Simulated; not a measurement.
An unnamed-code run. Input:

Unnamed-code input:
```yaml
crystal:
  lattice:
    - [3.6005479064, 0.0, 0.0]
    - [-1.8002739532, 3.1181659544, 0.0]
    - [0.0, 0.0, 11.5523223119]
  atoms:
    - { symbol: Y, position: [0.0, 0.0, 0.0] }
    - { symbol: Y, position: [0.0, 0.0, 0.5] }
    - { symbol: Y, position: [0.3333333333, 0.6666666667, 0.25] }
    - { symbol: Y, position: [0.6666666667, 0.3333333333, 0.75] }
kpoints:
  mp_grid: { grid: [13, 13, 4] }
basis: { xc_grid: 2 }
hamiltonian:
  xc: pbe
  pseudopotentials: { kind: paw }
scf:
  occupations: { method: gaussian, width: 0.1 }
relax:
  f_tol: 0.01
  max_steps: 60
  cell: { stress_tol: 0.008 }
output: { eigenvalues: true }
```

Output (shortened):

```
Relaxation: its limit of steps is 60 (relax.max_steps)
Pseudopotentials: kind: paw
Pseudopotential: Y, paw, valence charge 11
Functional definition: PBE
Crystal: 4 atoms, lattice volume = 129.699 Å³
Basis set: ecut = 420 eV, 2487 PW (Γ), exchange–correlation on 50×50×160 points (8 copies of the dense FFT grid, shifted against one another)
Bands: 27, of which v1, the nominal top of the filled ones, is band 22 counted from 1 (21 counted from 0)
Symmetry: 24 space group operations
Space group: P63/mmc (ITA 194), of the structure as read, at distance tolerance 5.1e-5 Å
k-points: 63 of 676
Initial wavefunctions: pseudopotential atomic-orbital guess
Eigensolver: davidson
Functional: x = pbe(κ = 0.804, μ = 0.2195149727645171), c = pbe(β = 0.06672455060314922)
SCF iter   1: F=—  HF=-15394.655742 eV  |F-HF|=—  |Δ(HF+E_count)|=         —  Δρ=1.32e-3  dr2=1.68e-3  ethr=1.77e-3  ⟨swp⟩=4.9  Hψ=6850  notcnv=0
all-band conjugate gradients solve this SCF's bands
preconditioner: auto → Kerker (q_TF=auto, 2.278 Å⁻¹)
SCF iter   2: F=—  HF=-15394.654756 eV  |F-HF|=—  |Δ(HF+E_count)|=   9.86e-4  Δρ=7.76e-4  dr2=4.47e-4  ethr=3.82e-6  ⟨swp⟩=2.0  Hψ=3350  notcnv=0
SCF iter   3: F=—  HF=-15394.655226 eV  |F-HF|=—  |Δ(HF+E_count)|=   4.70e-4  Δρ=1.44e-4  dr2=1.92e-5  ethr=1.02e-6  ⟨swp⟩=2.2  Hψ=2297  notcnv=0
SCF iter   4: F=—  HF=-15394.655225 eV  |F-HF|=—  |Δ(HF+E_count)|=   1.48e-6  Δρ=2.76e-5  dr2=1.01e-6  ethr=4.37e-8  ⟨swp⟩=2.0  Hψ=2053  notcnv=0
SCF iter   5: F=—  HF=-15394.655225 eV  |F-HF|=—  |Δ(HF+E_count)|=   3.44e-7  Δρ=7.25e-6  dr2=1.08e-7  ethr=2.30e-9  ⟨swp⟩=2.1  Hψ=2031  notcnv=0
SCF iter   6: F=-15394.655225 eV  HF=-15394.655225 eV  |F-HF|=2.15e-10  |Δ(HF+E_count)|=   2.15e-8  Δρ=1.25e-6  dr2=2.25e-9  ethr=2.27e-10  ⟨swp⟩=5.5  Hψ=5785  notcnv=0
SCF 1 converged in 6 iterations: F = -15394.655225 eV  dr2 = 2.25e-9
relax step   1: F+E_penalty+E_count = -15394.65522498 eV  Δ(F+E_penalty+E_count) = +0.000e0 eV  max|allowed force component| = 5.551e-17 eV/Å  Δτ_max = 0.0000 Å  P = +0.052 GPa  Ω = 129.699 Å³  (6 SCF iters, dr2 threshold 1.00e-7 eV, accepted)
density extrapolation: transplant  |δρ|_rms = 1.015e-2 e/Å³  SAD shift = 1.080e-3 e/Å³
Crystal: 4 atoms, lattice volume = 129.883 Å³
Initial density: handed on by an earlier stage of this run
Initial wavefunctions: those handed on with the density
iter 1 solved again at ethr=2.55e-8 eV; its pass at ethr=3.10e-3 eV (dr2=1.12e-5 eV) is discarded
SCF iter   1: F=—  HF=-15394.655338 eV  |F-HF|=—  |Δ(HF+E_count)|=         —  Δρ=5.71e-5  dr2=2.84e-6  ethr=2.55e-8  ⟨swp⟩=3.2  Hψ=9482  notcnv=0
preconditioner: auto → Kerker (q_TF=auto, 2.278 Å⁻¹)
SCF iter   2: F=—  HF=-15394.655324 eV  |F-HF|=—  |Δ(HF+E_count)|=   1.39e-5  Δρ=3.49e-5  dr2=1.11e-6  ethr=6.45e-9  ⟨swp⟩=1.0  Hψ=1701  notcnv=0
SCF iter   3: F=-15394.655324 eV  HF=-15394.655324 eV  |F-HF|=1.13e-9  |Δ(HF+E_count)|=   1.17e-7  Δρ=3.42e-6  dr2=1.48e-8  ethr=1.12e-10  ⟨swp⟩=3.2  Hψ=6739  notcnv=0
SCF 2 converged in 3 iterations: F = -15394.655324 eV  dr2 = 1.48e-8
relax step   2: F+E_penalty+E_count = -15394.65532379 eV  Δ(F+E_penalty+E_count) = -9.881e-5 eV  max|allowed force component| = 1.764e-17 eV/Å  Δτ_max = 0.0000 Å  P = -0.005 GPa  Ω = 129.883 Å³  energy of the carried Pulay correction = -4.352e-6 eV  (3 SCF iters, dr2 threshold 4.94e-8 eV, accepted)
density extrapolation: transplant  |δρ|_rms = 1.015e-2 e/Å³  SAD shift = 1.945e-4 e/Å³
Crystal: 4 atoms, lattice volume = 129.865 Å³
iter 1 solved again at ethr=1.34e-9 eV; its pass at ethr=3.10e-3 eV (dr2=5.90e-7 eV) is discarded
SCF iter   1: F=—  HF=-15394.655341 eV  |F-HF|=—  |Δ(HF+E_count)|=         —  Δρ=1.32e-5  dr2=2.18e-7  ethr=1.34e-9  ⟨swp⟩=3.5  Hψ=9422  notcnv=0
preconditioner: auto → Kerker (q_TF=auto, 2.278 Å⁻¹)
SCF iter   2: F=—  HF=-15394.655327 eV  |F-HF|=—  |Δ(HF+E_count)|=   1.41e-5  Δρ=8.41e-6  dr2=9.02e-8  ethr=4.96e-10  ⟨swp⟩=1.0  Hψ=1709  notcnv=0
SCF iter   3: F=—  HF=-15394.655327 eV  |F-HF|=—  |Δ(HF+E_count)|=   1.19e-9  Δρ=8.89e-7  dr2=1.28e-9  ethr=2.05e-10  ⟨swp⟩=2.0  Hψ=1997  notcnv=0
SCF iter   4: F=-15394.655327 eV  HF=-15394.655327 eV  |F-HF|=1.09e-11  |Δ(HF+E_count)|=  2.07e-10  Δρ=3.39e-7  dr2=1.20e-10  ethr=1.00e-12  ⟨swp⟩=4.1  Hψ=5162  notcnv=0
SCF 3 converged in 4 iterations: F = -15394.655327 eV  dr2 = 1.20e-10
relax step   3: F+E_penalty+E_count = -15394.65532707 eV  Δ(F+E_penalty+E_count) = -3.280e-6 eV  max|allowed force component| = 5.378e-17 eV/Å  Δτ_max = 0.0000 Å  P = +0.001 GPa  Ω = 129.865 Å³  energy of the carried Pulay correction = -3.920e-6 eV  (4 SCF iters, dr2 threshold 4.12e-10 eV, accepted)
Crystal: 4 atoms, lattice volume = 129.865 Å³
Initial wavefunctions: pseudopotential atomic-orbital guess (no wavefunctions were taken with the density)
iter 1 solved again at ethr=4.33e-8 eV; its pass at ethr=3.10e-3 eV (dr2=1.91e-5 eV) is discarded
SCF iter   1: F=—  HF=-15394.655345 eV  |F-HF|=—  |Δ(HF+E_count)|=         —  Δρ=8.03e-7  dr2=2.28e-10  ethr=4.33e-8  ⟨swp⟩=3.7  Hψ=11883  notcnv=0
preconditioner: auto → Kerker (q_TF=auto, 2.278 Å⁻¹)
SCF iter   2: F=—  HF=-15394.655331 eV  |F-HF|=—  |Δ(HF+E_count)|=   1.43e-5  Δρ=3.78e-7  dr2=5.96e-11  ethr=1.00e-12  ⟨swp⟩=3.2  Hψ=3730  notcnv=0
SCF iter   3: F=—  HF=-15394.655331 eV  |F-HF|=—  |Δ(HF+E_count)|=  8.19e-11  Δρ=1.14e-7  dr2=1.39e-11  ethr=1.00e-12  ⟨swp⟩=1.0  Hψ=1701  notcnv=0
SCF iter   4: F=-15394.655331 eV  HF=-15394.655331 eV  |F-HF|=3.64e-12  |Δ(HF+E_count)|=  7.28e-12  Δρ=3.28e-8  dr2=9.08e-13  ethr=1.00e-12  ⟨swp⟩=4.3  Hψ=6962  notcnv=0
SCF 4 converged in 4 iterations: F = -15394.655331 eV  dr2 = 9.08e-13
relax step   4: F+E_penalty+E_count = -15394.65533077 eV  Δ(F+E_penalty+E_count) = -3.699e-6 eV  max|allowed force component| = 4.828e-17 eV/Å  Δτ_max = 0.0000 Å  P = +0.001 GPa  Ω = 129.865 Å³  stress off target by 7.74e-4 GPa  SCF on the basis re-selected at this cell (its energy is not comparable with the rows above)  (4 SCF iters)
basis re-selected at this cell: Δ(F+E_penalty+E_count) = -3.699e-6 eV, ΔP =  0.000 GPa vs the last step
the relaxation is at rest under the 24 symmetry operations that the run kept from its start: a minimum is not shown …
SCF converged after 4 iterations
Stability not checked (too_few_readings)
Free energy (F): -15394.655331 eV
Harris-Foulkes:  -15394.655331 eV  (|F-HF|=3.64e-12)
Internal energy: -15394.621580 eV  (E = F + TS)
E sigma→0 (E₀):  -15394.638456 eV
Entropy (-TS):   -0.033750 eV (-8.438 meV/atom)
Fermi energy:    9.498960 eV
--- Per-component energies (eV) ---
  E_band       = -480.016536
  E_kinetic    = 1218.679775
  E_local      = -2439.986950  (includes V_loc(G=0)·N_el)
  E_nonlocal   = 200.836096
  E_hartree    = 773.937412
  E_xc         = -691.783669
  E_vxc        = -794.225192  (∫ρ·V_xc dr)
  E_paw        = -11301.506152  (= ΣΔE_a)
  E_vpaw       = -213.195107  (= ΣTr[D̂ρ^β])
  E_aug_tail   = 0.000014  (compensation charges beyond the density's cutoff)
  E_ewald      = -3154.798107
  E_smearing   = -0.033750  (= −TS)
  E_closure    = 0.000000  (closes the sum)
  Σ components = -15394.655331   (vs F -15394.655331, Δ=0.00e0)
  [band-id]    e_kinetic+e_local+e_nonlocal+2·e_hartree+e_vxc+e_vpaw+e_augmentation_tail = -480.016540   (vs E_band -480.016536, Δ=-4.12e-6)
--- Forces (eV/Å), atoms counted from 1 ---
  atom   1  Y      0.00000000     0.00000000     0.00000000
  atom   2  Y      0.00000000     0.00000000     0.00000000
  atom   3  Y      0.00000000     0.00000000     0.00000000
  atom   4  Y      0.00000000     0.00000000     0.00000000
  max |Σ_I F_I| component: 6.94e-18 eV/Å
--- Stress (GPa, compression-positive) ---
        0.000774       0.000000       0.000000
        0.000000       0.000774       0.000000
        0.000000       0.000000       0.000108
  P = ⅓ Tr σ = 0.0006 GPa (0.006 kbar)
  The stress holds the Pulay correction. Without it, at fixed plane waves, as pw.x and ABINIT print it: P = -0.0032 GPa
  The stress includes an estimate of the error left by incomplete SCF convergence (largest component 0.0000 GPa).
--- Band table (eV; the first three rows and the last of 63) ---
  k-point 0: bands = ["-33.1348", "-33.1042", "-33.0945", "-33.0635", "-13.4251", "-13.1497", "-13.1255", "-12.9286", "-12.9286", "-12.8886", "-12.8886", "-12.8874", "-12.8874", "-12.8470", "-12.8470", "-12.8333", "4.8005", "6.1851", "6.1974", "7.5763", "10.2293", "10.2840", "10.3403", "11.1204", "11.1204", "11.1760", "11.1760"]
  k-point 1: bands = ["-33.1321", "-33.1136", "-33.0849", "-33.0662", "-13.4038", "-13.2500", "-13.0227", "-12.9255", "-12.9255", "-12.9036", "-12.9036", "-12.8723", "-12.8723", "-12.8571", "-12.8501", "-12.8501", "4.9001", "5.6380", "6.7606", "7.4956", "10.0904", "10.1544", "10.6481", "11.1583", "11.1583", "11.2140", "11.2140"]
  k-point 2: bands = ["-33.1247", "-33.1247", "-33.0738", "-33.0738", "-13.3427", "-13.3427", "-12.9242", "-12.9242", "-12.9168", "-12.9168", "-12.9168", "-12.9168", "-12.8590", "-12.8590", "-12.8590", "-12.8590", "5.1893", "5.1893", "7.2258", "7.2258", "10.0493", "10.0493", "11.0067", "11.0067", "11.2392", "11.2392", "11.2392"]
  k-point 62: bands = ["-33.0587", "-33.0587", "-33.0478", "-33.0478", "-13.2908", "-13.2908", "-13.2608", "-13.2608", "-13.1730", "-13.1730", "-13.1394", "-13.1394", "-12.9978", "-12.9978", "-12.9659", "-12.9659", "8.7446", "8.7446", "8.8251", "8.8251", "9.1546", "9.1546", "9.1691", "9.1691", "10.1753", "10.1753", "10.2399"]
  band table: 27 of 27 bands, residual norms ≤ 1.0e-3 eV
--- Relaxed structure (3 steps of the walk, 3 accepted, 1 SCFs on fresh bases) ---
  F+E_penalty+E_count = -15394.65533077 eV   max|allowed force component| = 4.828e-17 eV/Å   (the final SCF, on the basis selected at the relaxed cell)
to start a new deck from the relaxed geometry:
  cell:  # Å, volume = 129.8650 Å³
    - [3.5994294871409345, 0.0, -1.059878306592338e-19]
    - [-1.7997147435704672, 3.1171973749948427, 0.0]
    - [-3.400609053846771e-19, 0.0, 11.57428872686362]
  atoms:
    - { symbol: Y, position: [0.0, 0.0, 0.0] }
    - { symbol: Y, position: [0.0, 0.0, 0.5000000000000001] }
    - { symbol: Y, position: [0.33333333333333337, 0.6666666666666669, 0.25000000000000006] }
    - { symbol: Y, position: [0.6666666666666667, 0.3333333333333333, 0.7500000000000001] }
```

Cost: very roughly 40 core-seconds on shared cores.

Space group P6_3/mmc (dhcp (α-La type)). The first step of the workflow began from a Materials Project structure, measured or hypothetical. Its sites differ from those of the usual phase in this space group: another stacking or structure type. The cell was relaxed with PBE under the symmetry of its start; its stability against distortions is not shown here. The run is not spin-polarised. Spin–orbit coupling is left out wherever it is not named.

Potentials: the later of the program's two PAW sets.

The unnamed code is a plane-wave DFT program.
